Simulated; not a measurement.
# Ba₆LiNb₂IrCl₂O₁₂: field gradients at two levels of theory

Cell: a Materials Project structure (computed, not necessarily an observed phase), taken as it stands.

```cif
data_Ba6LiNb2IrCl2O12
_symmetry_space_group_name_H-M 'C2/m'
_symmetry_Int_Tables_number 12
_cell_length_a 10.6761
_cell_length_b 5.9965
_cell_length_c 15.2194
_cell_angle_alpha 90.000
_cell_angle_beta 95.915
_cell_angle_gamma 90.000
loop_
_atom_site_label
_atom_site_type_symbol
_atom_site_symmetry_multiplicity
_atom_site_Wyckoff_symbol
_atom_site_fract_x
_atom_site_fract_y
_atom_site_fract_z
Ba1 Ba 4 i 0.3293 0.0000 0.3634
Ba2 Ba 4 i 0.3517 0.0000 0.7830
Ba4 Ba 4 i 0.7165 0.0000 0.9012
Li Li 2 b 0.5000 0.0000 0.0000
Nb Nb 4 i 0.0290 0.0000 0.8189
Ir Ir 2 a 0.0000 0.0000 0.0000
Cl Cl 4 i 0.6553 0.0000 0.4242
O13 O 8 j 0.4535 0.7518 0.9087
O14 O 8 j 0.6111 0.7368 0.7606
O17 O 4 i 0.8622 0.0000 0.7552
O21 O 4 i 0.8384 0.0000 0.0694
```

One atom of each set is listed; the run and its k-mesh use a cell of 24 atoms with edges of 6.12, 6.12, 15.22 Å.

First run. Level of theory: DFT, PBE, plane waves and PAW, scalar-relativistic, 420 eV cutoff, Γ-centred 5×5×2 k-points, Fermi–Dirac smearing 0.02 eV.

```
site  V_zz (10²¹ V/m²)     η
 Ba1            -15.90  0.19
 Ba2              9.80  0.48
 Ba4            -12.55  0.58
  Li              0.63  0.03
  Nb             -4.89  0.30
  Ir             12.81  0.35
  Cl             -0.69  0.85
 O13              7.76  0.37
 O14              1.74  0.79
 O17             -2.10  0.34
 O21              8.43  0.28
```

Second run. The same atoms and settings, except that the functional is r2SCAN and the cutoff is 500 eV.

Task: What does the second run give?

Result: 

```
site    V_zz     η  change of V_zz
 Ba1  -16.59  0.19           -0.69
 Ba2   10.40  0.54           +0.60
 Ba4  -12.97  0.56           -0.42
  Li    0.64  0.02           +0.01
  Nb   -5.20  0.26           -0.31
  Ir   11.31  0.64           -1.50
  Cl    0.70  0.02               –
 O13    7.67  0.41           -0.09
 O14    1.66  0.83           -0.08
 O17   -2.05  0.28           +0.05
 O21    8.36  0.31           -0.07
```

The largest change of V_zz along a kept axis is on Ir, from 12.81 to 11.31. In per cent, |V_zz| changes by +3 to +6 on Ba, +2 on Li, +6 on Nb, -12 on Ir, -5 to -1 on O (all sites that start above 0.5, bar those whose gradient vanishes or changes sign or whose main axis turns by over 40°). Where |V_zz| stays above 0.1 and the axes keep their order, η moves most on Ir, from 0.35 to 0.64. On Cl the largest principal value lies along another axis in the second run, so the two V_zz can't be compared directly.

Spin–orbit coupling is left out, which by the program's warning shifts gradients at and beside heavy atoms such as Ir by some per cent, and by up to a factor of two. With these PAW files V_zz is typically within 2 to 3 % of all-electron values, but misses above 10 % occur on Li.
For the first run: The largest force is 0.4 eV/Å, so the atoms aren't at the calculated equilibrium and relaxing them would move these values.
For the second run: The largest force is 0.7 eV/Å, so the atoms aren't at the calculated equilibrium and relaxing them would move these values.

Timing: of two timed runs behind this (inputs of 24 atoms), the shorter took 2 min of wall time and the longer 4 min, on 2 threads of Arm Neoverse N1. Launch command: `dft run input.yaml --threads 2 --pin off --max-ram 5120MiB --backend cpu --events-out ev --progress --plain --runs-dir out`. The hosts were shared, and the program was a development build.
